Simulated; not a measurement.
LiNbO₃:
```cif
data_Li6Nb6O18
_chemical_formula_sum 'Li6 Nb6 O18'
_space_group_name_H-M_alt 'R3c :H'
_space_group_IT_number 161
_space_group_name_Hall 'R 3 -2"c'
_cell_length_a 5.13690
_cell_length_b 5.13690
_cell_length_c 13.88608
_cell_angle_alpha 90.000
_cell_angle_beta 90.000
_cell_angle_gamma 120.000
loop_
_atom_site_label
_atom_site_type_symbol
_atom_site_symmetry_multiplicity
_atom_site_Wyckoff_symbol
_atom_site_fract_x
_atom_site_fract_y
_atom_site_fract_z
_atom_site_occupancy
Li1 Li 6 a 0.00000 0.00000 0.21879 1
Nb1 Nb 6 a 0.00000 0.00000 0.00073 1
O1 O 18 b 0.01023 0.37799 0.27112 1
```
(The calculation used a cell of 10 atoms; values per cell refer to that cell.)

Relaxed at zero pressure with DFT-r²SCAN with PAW potentials.

Q: The volume is raised by 6 % and shape and atoms relax at that volume. What pressure results, and how do the axes share the change?

A: -5.6 GPa; a 2.1 %, b 2.1 %, c 1.6 %; the energy rises by 12 meV/atom.

Q: The gap sampled on the k-mesh is 4.03 eV before. And after?

A: 3.98 eV.

Q: Give the new structure.

A: 
Space group R3c, hexagonal axes (No. 161); a = 5.247 Å, b = 5.247 Å, c = 14.106 Å, α = 90.00°, β = 90.00°, γ = 120.00°

```csv
atom,site,symmetry,x,y,z
Li,6a,3.,0.0000,0.0000,0.2176
Nb,6a,3.,0.0000,0.0000,0.0003
O,18b,1,0.0076,0.3885,0.2717
```

The phase is kept; no other phase was compared at this pressure.

Symmetry was held in the r²SCAN relaxation. No spin polarisation was allowed. Scalar-relativistic: spin–orbit coupling is off unless named, which matters more the heavier the elements.

Potentials: the earlier of the program's two PAW sets. The files were generated under PBE; for other functionals the program regenerates the frozen cores, and for LDA and PBEsol the local potential too.
